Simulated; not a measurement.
Data:

InAg2:
Space group Fd-3m, origin choice 1 (No. 227); a = 7.7519 Å, b = 7.7519 Å, c = 7.7519 Å, α = 90.00°, β = 90.00°, γ = 90.00°

```csv
atom,site,symmetry,x,y,z
Ag,16c,.-3m,0.1250,0.1250,0.1250
In,8b,-43m,0.5000,0.5000,0.5000
```
(The calculation used a cell of 6 atoms; values per cell refer to that cell.)

This is the PBEsol-relaxed structure.

### Question
All from PBEsol (plane waves, PAW), unless another level is named. Give the density of states at the Fermi level.

### Answer
0.38 states/eV per atom (mean over ±0.08 eV).

### Question
Predict the formation energy from the elements (no fitted shifts).

### Answer
0.019 eV/atom.

The cell is a constructed one: a structure type filled with these elements; neither database checked (COD, Materials Project) lists it. Whether it is the stable phase at ambient conditions was not checked. The cell was relaxed with PBEsol under the symmetry of its start. At this level the phase is dynamically unstable (imaginary phonons). No spin polarisation was allowed. The references are the lowest solids computed at this level, not always the standard phases. Spin–orbit coupling is left out wherever it is not named.

Potentials: the earlier of the program's two PAW sets. The files were generated under PBE; for other functionals the program regenerates the frozen cores, and for LDA and PBEsol the local potential too.
